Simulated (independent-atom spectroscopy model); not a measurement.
## Electron backscattering and penetration of YBrO

Material: YBrO, density 4.814 g/cm³ (from a DFT-relaxed cell). Simulated by single-scattering Monte Carlo in a thick homogeneous target (6000 tracks per energy, so values carry statistical noise): Dirac partial-wave elastic cross sections of free atoms and continuous slowing down by the Joy-Luo formula, without straggling or secondary electrons. Tracks are followed down to 3 % of the beam energy or 100 eV, whichever is larger.

Input settings:

```yaml
task: "sem"
elements: ["Y", "Br", "O"]
counts: [1, 1, 1]
density: 4.814   # g/cm^3
beam_energy: [3, 10, 30]   # keV
tilt: 60   # deg
```

Beam tilt 60° from the normal.

| beam (keV) | backscatter coefficient | mean exit energy / beam energy | depth holding 99 % of tracks (nm) | median deposition depth (nm) | radius holding 90 % of exits (nm) |
| --- | --- | --- | --- | --- | --- |
| 3 | 0.49 | 0.74 | 85 | 20 | 54 |
| 10 | 0.51 | 0.78 | 540 | 150 | 330 |
| 30 | 0.53 | 0.80 | 3500 | 910 | 2100 |

Run: 1.3 s of CPU time on 1 thread of Intel(R) Xeon(R) Processor @ 2.60GHz (shared host), peak memory 0.87 GiB.
